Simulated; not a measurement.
Molecular dynamics on a 1×1×1 supercell (4 atoms) of ZnSnSb₂ (ordering on zincblende), relaxed with r2SCAN. Forces come from PBEsol: constant energy and volume (NVE), velocities drawn at 450 K, steps of 3 fs. Classical nuclei, no spin polarisation; a few dozen steps show the first response, not equilibrium. The structure comes from a prototype and may be hypothetical.

```yaml
crystal:
  lattice:
    - [2.2330738628, 1.2892657958, 7.2983719269]
    - [-2.2330738628, 1.2892657958, 7.2983719269]
    - [0.0, -2.5785315917, 7.2983719269]
  atoms:
    - { symbol: Zn, position: [1.009596318, 0.009596318, 0.009596318] }
    - { symbol: Sn, position: [0.4923290577, 0.4923290577, 0.4923290577] }
    - { symbol: Sb, position: [0.3645227453, 0.3645227453, 0.3645227453] }
    - { symbol: Sb, position: [0.883551879, 0.883551879, 0.883551879] }
kpoints:
  mp_grid: { grid: [4, 4, 4] }
hamiltonian:
  xc: pbesol
scf:
  occupations: { method: fermi_dirac, width: 0.039 }
md:
  ensemble: nve
  temperature: 450
  timestep: 3.0
  n_steps: 30
  initial_velocities: maxwell_boltzmann
  seed: 5463
```

Command: `dft run input.yaml --threads 4 --pin off --max-ram 3686MiB --backend cpu --events-out ev --progress --plain --runs-dir out`. Wall time 71 s on 4 threads of Arm Neoverse V1, on a shared host; peak host memory 0.57 GiB.

Q: How do temperature and energy develop?

A: The temperature starts at 450 K, is lowest at step 16 (100 K, 48 fs) and ends at 402 K. The atoms start on their lattice sites with kinetic energy alone, so much of it first passes into potential energy. The conserved energy stays within 0.08 meV an atom. By the last step the atoms have moved 0.12 Å in the root mean square, the drift of the whole cell taken out, 0.14 Å at most.
```tsv
step	t (fs)	T (K)	free energy F from step 0 (meV/atom)	kinetic energy (meV/atom)	largest force (eV/Å)
0	0	450	0.0	43.6	0.13
1	3	447	0.3	43.3	0.16
2	6	437	1.2	42.4	0.27
3	9	422	2.7	40.9	0.38
4	12	401	4.7	38.9	0.49
5	15	376	7.2	36.4	0.59
6	18	346	10.1	33.5	0.69
7	21	314	13.2	30.4	0.79
8	24	280	16.5	27.1	0.88
9	27	246	19.9	23.8	0.96
10	30	212	23.1	20.6	1.03
11	33	182	26.1	17.6	1.10
12	36	154	28.7	15.0	1.15
13	39	132	30.9	12.8	1.19
14	42	115	32.6	11.1	1.22
15	45	104	33.6	10.1	1.24
16	48	100	34.0	9.7	1.24
17	51	102	33.8	9.9	1.23
18	54	111	32.9	10.8	1.21
19	57	126	31.4	12.3	1.17
20	60	147	29.5	14.2	1.12
21	63	172	27.0	16.6	1.06
22	66	200	24.3	19.4	0.99
23	69	230	21.4	22.3	0.92
24	72	261	18.4	25.3	0.84
25	75	292	15.4	28.3	0.75
26	78	321	12.5	31.1	0.66
27	81	348	9.9	33.7	0.56
28	84	371	7.7	35.9	0.47
29	87	389	5.9	37.7	0.37
30	90	402	4.6	39.0	0.29
```

Positions (Å) and forces (eV/Å) at step 30:
```
Zn   2.129   1.185   7.470     0.025   0.144   0.006
Sn   0.099   0.070  10.794    -0.276  -0.086  -0.048
Sb  -0.098  -0.071   7.998     0.042  -0.093  -0.149
Sb   0.058   0.059  19.335     0.209   0.035   0.192
```

Where bands overlap the cell is a metal at that level, and these k meshes limit energies, forces and stress. Overlaps of a few tenths of an eV in semilocal functionals can be an artefact that a hybrid or GW lifts.
